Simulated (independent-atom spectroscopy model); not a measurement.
## SnO: microprobe k-ratios

Material: SnO, density 5.626 g/cm³ (from a cell in the Crystallography Open Database). k-ratios are calculated against notional pure-element standards by Monte Carlo with 8000 tracks; absorption is included, secondary fluorescence is not, and H to Be give no line. Absorption of lines under 1 keV comes from tables that are poor there, so their k-ratios are uncertain by tens of per cent; lines near an edge of the matrix are ill-defined too.

Beam 10 keV at normal incidence, take-off angle 40°.

```csv
line,mass share (%),k-ratio,k / mass fraction,escaping fraction,mean depth (nm)
Sn Lα,88.1,0.822,0.93,0.96,130
O Kα,11.9,0.0954,0.80,0.48,180
```

Run: 0.38 s of CPU time on 1 thread of Intel(R) Xeon(R) Processor @ 2.60GHz (shared host), peak memory 0.87 GiB. The time includes the standards where they had not yet been cached.
